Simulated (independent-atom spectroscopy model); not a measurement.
Ion backscattering of Yb₅Ge₃

Material: Yb₅Ge₃, density 9.063 g/cm³ (from a cell in the Crystallography Open Database). Calculated for a thin film: kinematic factor at the mean atomic weight, Rutherford cross section in the laboratory frame with L'Ecuyer screening, area = atoms × cross section. Energy loss, isotope splitting and nuclear resonances are left out, resolution is ideal, and atoms about as light as the ion give no peak.

Input settings:

```yaml
task: "rbs"
elements: ["Yb", "Ge"]
counts: [5, 3]
density: 9.063   # g/cm^3
ion: "He"
ion_energy: 2.0   # MeV
scattering_angle: 160   # deg
```

Conditions: 2 MeV ⁴He ions, scattering angle 160°.

```
energy (keV)  assignment  relative intensity  kinematic factor  cross section (b/sr)
        1615          Ge                12.6            0.8073                  1.40
        1828          Yb               100.0            0.9142                  6.65
```
